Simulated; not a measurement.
# Is this Si₅Ge stable against decomposition?

The calculation used DFT PBE, scalar-relativistic, plane waves, PAW. Settings: cutoff 420 eV, Γ-centred meshes spaced at most about 0.3 Å⁻¹, and about 0.25 Å⁻¹ or finer for metals (2π included), Gaussian smearing. No spin polarisation.

Formation energies are uncorrected and refer to the elements' standard structures at the same level.

Temperature and zero-point effects are left out.

The competitors are the elements and 3 reference phases of this chemical system (from databases or known types: Si7Ge, SiGe, SiGe2), relaxed at the same level; other known phases may be missing.

The candidate was reached from: random cell.

```cif
data_structure
_symmetry_space_group_name_H-M 'P4/mmm'
_symmetry_Int_Tables_number 123
_cell_length_a 5.6920
_cell_length_b 5.6920
_cell_length_c 4.8360
_cell_angle_alpha 90.000
_cell_angle_beta 90.000
_cell_angle_gamma 90.000
_cell_volume 156.68
loop_
_atom_site_label
_atom_site_type_symbol
_atom_site_symmetry_multiplicity
_atom_site_Wyckoff_symbol
_atom_site_fract_x
_atom_site_fract_y
_atom_site_fract_z
_atom_site_occupancy
Si1 Si 4 k 0.70287 0.29713 0.50000 1
Si2 Si 1 b 0.00000 0.00000 0.50000 1
Ge1 Ge 1 a 0.00000 0.00000 0.00000 1
```

Q: Into what would it decompose?

A: Its formation energy is 0.827 eV/atom. The lowest competing mixture at this composition is this:

```
phase  space group   source  share of atoms  ΔE_f (eV/atom)
   Si            -  element          0.8333         -0.0007
   Ge            -  element          0.1667         -0.0032
```

The lowest database cells of Si (-0.0007) and Ge (-0.0032) lie slightly below the reference, hence the non-zero entries.

The mixture lies at -0.001 eV/atom, and the candidate lies 0.83 eV/atom above it. The candidate matches no cell in the subsets of the Crystallography Open Database and the Materials Project at hand. The margin is far too high for a likely synthesis.
